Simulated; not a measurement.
According to the unnamed program at the PBE level (PAW), LaAl₂Si₂ in the trigonal phase (P-3m1; La on 1a, Al on 2d, Si on 2d) relaxes to a = 4.248 Å, c = 6.994 Å. Its formation energy from the elements is -0.42 eV/atom, with no fitted shifts.

Electronic character: metallic (no gap).

The first step of the workflow began from a Materials Project structure, measured or hypothetical; the Crystallography Open Database copy checked does not list it. Its standing as an ambient phase is unchecked. Symmetry was held in the PBE relaxation; whether a distortion lowers the energy is not shown. The references are the lowest solids computed at this level, not always the standard phases. Spin–orbit coupling is left out wherever it is not named.

Potentials: the earlier of the program's two PAW sets.
